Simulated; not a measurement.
A starting guess for BeTe:

```yaml
crystal:
  lattice:
    - [3.40959, 0.00000, 0.00000]
    - [-1.70479, 2.95279, 0.00000]
    - [0.00000, 0.00000, 3.32759]
  atoms:
    - { symbol: Be, position: [0.00000, 0.00000, 0.00000] }
    - { symbol: Te, position: [0.66667, 0.33333, 0.50000] }
```

### Question
What pressure does the unnamed program at the PBE level (PAW) find here?

### Answer
14.8 GPa.

### Question
Cell and atoms are relaxed under the start's symmetry. What changes?

### Answer
The volume grows by 21.5 % and the energy changes by -160 meV/atom; space group P-6m2. Structure at the end of this first relaxation, on a coarse k-mesh:
```yaml
crystal:
  lattice:
    - [3.74102, 0.00000, 0.00000]
    - [-1.87051, 3.23982, 0.00000]
    - [0.00000, 0.00000, 3.35870]
  atoms:
    - { symbol: Be, position: [0.00000, 0.00000, 0.00000] }
    - { symbol: Te, position: [0.66667, 0.33333, 0.50000] }
```

The cell is a constructed one: a structure type filled with these elements; neither database checked (COD, Materials Project) lists it. COD files the formula under space group No. 216, so this cell is another polymorph or a model. Whether it is the stable phase at ambient conditions was not checked. Symmetry was held in the PBE relaxation; its stability against distortions is not shown here. Scalar-relativistic: spin–orbit coupling is off unless named, which matters more the heavier the elements.

Potentials: the later of the program's two PAW sets.
